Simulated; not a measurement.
**PaIr₂ in the MoSi2-type structure**

Computed with an electronic-structure code (plane waves, PAW, 420 eV cutoff): PBE, scalar-relativistic, collinear spin, Γ-centred 14×14×14 mesh, 0.05 eV Gaussian smearing; PAW files: the program's generated set soft_2.

```cif
data_structure
_symmetry_space_group_name_H-M 'P 1'
_symmetry_Int_Tables_number 1
_cell_length_a 5.0300
_cell_length_b 5.0300
_cell_length_c 5.0300
_cell_angle_alpha 137.930
_cell_angle_beta 137.930
_cell_angle_gamma 61.010
_cell_volume 56.51
loop_
_atom_site_label
_atom_site_type_symbol
_atom_site_fract_x
_atom_site_fract_y
_atom_site_fract_z
_atom_site_occupancy
Pa1 Pa 0.00000 0.00000 0.00000 1
Ir1 Ir 0.33895 0.33895 0.00000 1
Ir2 Ir 0.66105 0.66105 0.00000 1
```

The cell came from substitution into a structure type; no database entry of this phase was matched, which doesn't show that none exists.

The cell is relaxed to zero pressure at this level.

| Property | Result |
| --- | --- |
| Space group | I4/mmm (No. 139) |
| Volume | 18.84 Å³/atom |
| Band gap | zero (metallic) |
| Density of states at the Fermi level | 1.5 states/(eV·atom) |
| Magnetic state | non-magnetic |
| Site spin moments | none |
| f electrons (orthogonalised atomic orbitals) | Pa 1.72 |

Problem. Estimate the formation energy from the elements (0 K, uncorrected) at this level of theory (PBE).

Solution. -0.47 eV/atom.

Problem. Fill in the Bader charges (PBE).

Solution. Pa 1.55; Ir -0.78 e.

With 47 valence electrons in the calculation's cell and no magnetic order, the bands, two electrons each, can't all be full or empty: band theory demands a metal. (Only strong correlation, outside this picture, could make a Mott insulator of it.)

Spin–orbit coupling, which matters for such heavy elements, is left out. The run wasn't fully tested for a lower electronic state.

Time and hardware: the run behind this (3 atoms in its input, 2 SCF iterations) took 3.5 min on 2 threads (processor not recorded). The program was a development build.
